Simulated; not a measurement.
Gd (hcp (Mg type)), relaxed and computed with several functionals (plane waves, PAW).

```csv
functional,a (Å),c (Å),V (Å³/atom),spin order and moments (μB)
PBE,3.619,5.797,32.87,antiferromagnetic; net 0.00 per atom; largest site about 7.5
LDA,3.478,5.521,28.91,antiferromagnetic; net 0.00 per atom; largest site about 7.4
PBE+D3(BJ),3.540,5.658,30.70,antiferromagnetic; net 0.00 per atom; largest site about 7.5
PBEsol,3.539,5.644,30.61,antiferromagnetic; net 0.00 per atom; largest site about 7.4
```

Caveat: real gadolinium orders ferromagnetically, so the antiferromagnetic order of all four rows is not that of the metal. Open 4f shells can settle in a state that is not the lowest. Spin orders computed, not proven ground states: Gd, hcp (Mg type) with PBE antiferromagnetic; Gd, hcp (Mg type) with LDA antiferromagnetic; Gd, hcp (Mg type) with PBE+D3(BJ) antiferromagnetic; Gd, hcp (Mg type) with PBEsol antiferromagnetic. All cells were relaxed under the symmetry of their starts (and spin orders); stability against distortions was not tested throughout. No Hubbard U is applied. Scalar-relativistic: spin–orbit coupling is off unless named, which matters more the heavier the elements.

Potentials: the earlier of the program's two PAW sets. The files were generated under PBE; for other functionals the program regenerates the frozen cores, and for LDA and PBEsol the local potential too.

The program is a plane-wave DFT code.
